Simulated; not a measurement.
MgSe (rock salt, Fm-3m) at seven volumes, DFT-r²SCAN with PAW potentials, scaled uniformly. One row is withheld.

```csv
V (Å³/atom),P (GPa)
18.640,7.56
19.254,4.64
19.869,2.14
20.483,0.00
21.098,-1.85
21.712,?
22.327,-4.79
```

Task: Fit the shown pressures and predict the withheld one.

Result: P = (3/2)B₀(x^(7/2) − x^(5/2))[1 + (3/4)(B′ − 4)(x − 1)] with x = (V₀/V)^(2/3). Least squares on the six rows gives V₀ = 20.482 Å³/atom, B₀ = 66.2 GPa, B′ = 4.07. At V = 21.712, x = 0.9619 and P = -3.43 GPa. The run itself gave -3.43 GPa.

The cell was relaxed with r²SCAN under the symmetry of its start.

Potentials: the later of the program's two PAW sets.
